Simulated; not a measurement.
The relaxed structure here is a generated cell of BAs: the first start was made by placing the elements on the sites of a structure type, and the end was not matched to a known phase here, so it may be hypothetical. Known forms of BAs include space group No. 216.

One stationary structure of BAs. Space group P4₂/mnm (No. 136). The numbers are results of r2SCAN (plane waves to 500 eV, PAW, scalar-relativistic), not measurements.

```xyz
8
Lattice="4.4711 0.0000 0.0000 0.0000 4.4711 0.0000 0.0000 0.0000 5.6381" Properties=species:S:1:pos:R:3 pbc="T T T"
B      1.6227     2.8484     2.8190
B      2.8484     1.6227     2.8190
B      3.8582     3.8582     0.0000
B      0.6129     0.6129     0.0000
As     2.2356     0.0000     4.2286
As     0.0000     2.2356     4.2286
As     2.2356     0.0000     1.4095
As     0.0000     2.2356     1.4095
```

```yaml
volume_per_atom: 14.09 Å³
band_gap: zero (metallic)
Density of states at the Fermi level: about 0.22 states/eV/atom (0.05 eV Fermi–Dirac broadening, 11×11×8 k-mesh)
shortest_distances: B–B 1.73 Å; As–B 2.24 Å; As–As 2.82 Å
k-mesh: 11×11×8
```

Band energies at high-symmetry points (eV from the Fermi level; labels of this space group; no spin-orbit coupling), from −5 eV up to 3.8 eV:

| point | energies |
|---|---|
| Γ | -4.99 -4.92 -4.14 -4.14 -3.63 -3.63 -2.12 1.16 1.16 1.72 1.72 2.14 3.47 |
| X | -3.05 -3.05 -2.45 -2.45 -1.90 -1.90 1.52 1.52 2.57 2.57 2.98 2.98 |
| M | -4.13 -4.13 -1.10 -1.10 2.30 2.30 2.33 2.33 3.27 3.27 3.57 3.57 |
| Z | -3.84 -3.84 -2.27 -2.27 -1.23 -1.23 0.27 0.27 1.99 1.99 3.33 3.33 |
| R | -4.88 -4.88 -4.41 -4.41 -3.11 -3.11 -2.44 -2.44 -0.23 -0.23 |
| A | -3.82 -3.82 -3.11 -3.11 -2.16 -2.16 -0.84 -0.84 1.64 1.64 2.19 2.19 |

No spin polarisation in the result.

The run could not lose the symmetry of its start, so the end can be a saddle point.

It was reached from a disturbed copy of a P4₂/mmc (No. 131) cell, against which it lies -0.36 eV/atom.
